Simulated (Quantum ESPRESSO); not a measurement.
```yaml
crystal:
  lattice:
    - [0.00000, 4.43187, 4.56617]
    - [4.43187, 0.00000, 4.56617]
    - [4.43187, 4.43187, 0.00000]
  atoms:
    - { symbol: K, position: [0.75000, 0.75000, 0.75000] }
    - { symbol: K, position: [0.25000, 0.25000, 0.25000] }
    - { symbol: K, position: [0.50000, 0.50000, 0.50000] }
    - { symbol: Sc, position: [0.00000, 0.00000, 0.00000] }
    - { symbol: F, position: [0.77419, 0.22581, 0.22581] }
    - { symbol: F, position: [0.22581, 0.77419, 0.77419] }
    - { symbol: F, position: [0.22581, 0.77419, 0.22581] }
    - { symbol: F, position: [0.77419, 0.22581, 0.77419] }
    - { symbol: F, position: [0.22274, 0.22274, 0.77726] }
    - { symbol: F, position: [0.77726, 0.77726, 0.22274] }
```
The cell was made here from a computed Materials Project entry: strained by +2 % along the cube axis and by -1 % across it, atoms relaxed (PBE without dispersion, pw.x of a modified build of Quantum ESPRESSO, symmetry kept). The parent is K3ScF6 in Fm-3m; whether this form has been observed was not checked. Stability against distortions was not tested. The run has no spin polarisation.

A lattice sum over point charges, one formal value an element (K +1, Sc +3, F -1), with no Sternheimer factor, costs far less than a self-consistent run. Taken along the main axis of each site's self-consistent tensor, it gives:

```csv
site,"V along that axis, point charges (a.u.)"
K2 (atom 3),0.005
Sc (atom 4),0.004
"F1 (atoms 5, 6, 7, 8)",0.096
"F2 (atoms 9, 10)",0.087
```

How do the values of PBE PAW (JTH datasets; density from pw.x of Quantum ESPRESSO, gradients reconstructed from it by a script) compare?


```
site  Vzz, PAW (a.u.)  PAW over point charges
----  ---------------  ----------------------
K2              0.151                      33
Sc              0.134                      35
F1              0.068                     0.7
F2              0.122                     1.4
```
  Cores are frozen. Against all-electron runs on small test molecules, this scheme's |Vzz| missed by +10 % on K, −11 % on Sc, −6 to +4 % (−29 % in KF) on F.
